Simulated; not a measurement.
# Calculated with an electronic-structure code: ZnCuCl6, settings compared

Input:

```yaml
crystal:
  lattice:
    - [3.100585, 5.370367, 0.0]
    - [-3.100585, 5.370367, 0.0]
    - [0.0, -3.580241, 5.613986]
  atoms:
    - { symbol: Cu, position: [0.5, 0.5, 0.5] }
    - { symbol: Cl, position: [0.239, 0.619, 0.76] }
    - { symbol: Cl, position: [0.902, 0.239, 0.76] }
    - { symbol: Cl, position: [0.619, 0.902, 0.76] }
    - { symbol: Cl, position: [0.761, 0.381, 0.24] }
    - { symbol: Cl, position: [0.098, 0.761, 0.24] }
    - { symbol: Cl, position: [0.381, 0.098, 0.24] }
    - { symbol: Zn, position: [0.0, 0.0, 0.0] }
  symmetry: { tolerance: 0.0003 }
kpoints:
  mp_grid: { grid: [4, 4, 4], shift: [0, 0, 0] }
magnetization:
  spin_polarized: false
scf:
  occupations: { method: fermi_dirac }
hamiltonian:
  pseudopotentials: { kind: paw }
  xc: pbesol
basis:
  ecutwfc: 420
output:
  forces: true
  stress: true
  eigenvalues: true
```

Launch command:

```bash
dft run input.yaml --threads 1 --pin off --max-ram 2560MiB --backend cpu --events-out ev --progress --plain --runs-dir out
```

Origin of the cell: a known structure type with other elements, at an estimated volume, so it need not be a known compound.

The smearing width isn't typed, so it takes its default of 0.1 eV.

Output of this run (shortened):

```
Warning: crystal.lattice misses the space group found at crystal.symmetry.tolerance 3.0e-4 in a digit that the deck types, which is why this is a warning: making the lattice exact moves one o […]
Pseudopotentials: kind: paw
Pseudopotential: Cu, paw, valence charge 19, recommended cutoff 420 eV (normal), Cu.paw
Pseudopotential: Cl, paw, valence charge 7, recommended cutoff 420 eV (normal), Cl.paw
Pseudopotential: Zn, paw, valence charge 12, recommended cutoff 420 eV (normal), Zn.paw
Functional definition: PBEsol
  exchange = pbesol_x
  correlation = pbesol_c
Crystal: 8 atoms, lattice volume = 186.960 Å³
Basis set: ecut = 420 eV, 3655 PW (Γ), exchange–correlation on 90×90×90 points (8 copies of the dense FFT grid, shifted against one another)
Bands: 45, of which v1, the nominal top of the filled ones, is band 37 counted from 1 (36 counted from 0)
Symmetry: 6 space group operations
Space group: R-3 (ITA 148), of the structure as read, at distance tolerance 1.7e-3 Å
k-points: 14 of 64
[… 9 lines left out …]
Initial density: superposition of atomic densities (neutral atoms: chi_scale 0, normalization atom), corrected by the library's trained network
Functional: x = pbesol(κ = 0.804, μ = 0.123457), c = pbesol(β = 0.046)
SCF iter   1: F=—  HF=-16236.931068 eV  Δρ=1.03e-2  dr2=1.63e-1  defer=22
SCF iter   2: F=—  HF=-16236.914470 eV  Δρ=3.87e-3  dr2=1.45e-2  defer=29
SCF iter   3: F=—  HF=-16236.918099 eV  Δρ=8.26e-3  dr2=1.06e-1  defer=29
SCF iter   4: F=—  HF=-16236.915208 eV  Δρ=6.36e-3  dr2=6.36e-2  defer=29
SCF iter   5: F=—  HF=-16236.911266 eV  Δρ=2.06e-3  dr2=6.80e-3  defer=29
SCF iter   6: F=—  HF=-16236.911025 eV  Δρ=6.02e-4  dr2=5.54e-4  defer=29
SCF iter   7: F=—  HF=-16236.911071 eV  Δρ=6.42e-4  dr2=6.51e-4  defer=25
SCF iter   8: F=—  HF=-16236.911053 eV  Δρ=2.42e-4  dr2=9.43e-5  defer=25
SCF iter   9: F=—  HF=-16236.911079 eV  Δρ=8.59e-5  dr2=1.22e-5  defer=25
SCF iter  10: F=—  HF=-16236.911078 eV  Δρ=1.88e-5  dr2=3.41e-7  defer=25
SCF iter  11: F=-16236.911078 eV  HF=-16236.911078 eV  Δρ=5.44e-6  dr2=3.83e-8
SCF 1 converged in 11 iterations: F = -16236.911078 eV  dr2 = 3.83e-8
SCF converged after 11 iterations
Free energy (F): -16236.911078 eV
Harris-Foulkes:  -16236.911078 eV  (|F-HF|=9.79e-9)
Internal energy: -16236.489632 eV  (E = F + TS)
E sigma→0 (E₀):  -16236.700355 eV
Entropy (-TS):   -0.421447 eV (-52.681 meV/atom)
Fermi energy:    2.238620 eV
--- Per-component energies (eV) ---
  E_band       = -770.076191
  E_kinetic    = 1380.679613
  E_local      = -10207.449959  (includes V_loc(G=0)·N_el)
  E_nonlocal   = 1185.181684
  E_hartree    = 4293.070892
  E_xc         = -849.994031
  E_vxc        = -882.240409  (∫ρ·V_xc dr)
  E_paw        = -7269.444173  (= ΣΔE_a)
  E_vpaw       = -832.410717  (= ΣTr[D̂ρ^β])
  E_aug_tail   = 0.000460  (compensation charges beyond the density's cutoff)
  E_ewald      = -4770.008267
  E_core_change = 1.474150  (= ΣΔE_core)
  E_smearing   = -0.421447  (= −TS)
  Σ components = -16236.911078   (vs F -16236.911078, Δ=0.00e0)
--- Forces (eV/Å), atoms counted from 1 ---
  atom   1  Cu    -0.000000     0.000000     0.000000
  atom   2  Cl     0.685671     0.478778    -0.606538
  atom   3  Cl    -0.757469     0.354420    -0.606538
  atom   4  Cl     0.071798    -0.833198    -0.606537
  atom   5  Cl    -0.685671    -0.478778     0.606538
  atom   6  Cl     0.757469    -0.354420     0.606538
  atom   7  Cl    -0.071798     0.833198     0.606537
  atom   8  Zn     0.000000     0.000000     0.000000
  max |Σ_I F_I| component: 1.11e-16 eV/Å
--- Stress (GPa, compression-positive) ---
       -2.828817       0.000001      -0.000000
       -0.000001      -2.828817      -0.000000
        0.000000      -0.000000      -3.864019
  P = ⅓ Tr σ = -3.1739 GPa (-31.739 kbar)
```

The same input was run again with these changes:

1. `hamiltonian.dispersion` default → d3bj
2. `scf.algorithm` default → direct_min; `scf.mixing.preconditioner` default → local_kerker; `scf.mixing.algorithm` default → broyden; `scf.mixing.beta` default → 0.2; `scf.mixing.ndim` default → 4
3. `kpoints.mp_grid.grid` [4, 4, 4] → [6, 6, 6]; `hamiltonian.hubbard` default → { sites: [{ species: Cu, l: d, u_eff: 8.0 }], double_counting: amf }
4. `hamiltonian.hubbard` default → { sites: [{ species: Cu, l: f, u_eff: 4.0 }] }; `scf.max_iter` default → 75

```tsv
run	end	SCF iterations	P (GPa)	max force component (eV/Å)	moment (μB)	ΔE(σ→0) (meV/atom)
base	converged	11	-3.17	0.833	–	0
1	converged	11	-4.36	0.835	–	–
2	converged	7	-3.17	0.833	–	0.00
3	converged	19	-3.34	0.887	–	–
4	input refused	0	–	–	–	–
```

Energies are compared only where functional, datasets, charge and starting cell are the same.

Caveats of the base run: no moments, though an odd count or open d shells may carry them; the k mesh is coarse if the cell is a metal.

The base run took 15 s on 1 thread of Arm Neoverse N1 (shared host), peak memory 0.53 GiB, from the program's own first density.
